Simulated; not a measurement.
EuAl$_{2}$Si$_{2}$ in space group P-3m1 (No. 164; Eu on 1a, Al on 2d, Si on 2d), PBE (plane waves, PAW), all energies at zero smearing, with the estimated change up to a 700 eV cutoff added, with one set of potentials and settings (totals compare only within such a set). Cell of 5 atoms (1 Eu, 2 Al, 2 Si): -11114.939 eV.

```
element                            reference phase  E (eV/atom)
-------  -----------------------------------------  -----------
Eu       Cmcm, 2 atoms in the cell, spin-polarised   -8766.4964
Al                      Fm-3m, 1 atoms in the cell    -537.5049
Si                      Fd-3m, 2 atoms in the cell    -635.8096
```

Formation energy per atom, worked out: (-11114.939 − 1×(-8766.4964) − 2×(-537.5049) − 2×(-635.8096))/5 = -0.363 eV/atom (-35 kJ per mol of atoms), at 0 K, without zero-point energy or fitted corrections.

The first step of the workflow began from a Materials Project structure, measured or hypothetical; the Crystallography Open Database files this formula in space group No. 164, but the cells were not matched. Its standing as an ambient phase is unchecked. The cell was relaxed with PBE under the symmetry of its start; its stability against distortions is not shown here. The final state is ferromagnetic, chosen from 5 collinear starts compared on coarse meshes (ties went to the first, and starts can fall back to one state), not a proven ground state. The 4f shell is in the valence, and the state reached may lie above the lowest one. No Hubbard U is applied. The references are the lowest solids computed at this level, not always the standard phases. Spin–orbit coupling is left out wherever it is not named.

Potentials: the later of the program's two PAW sets.
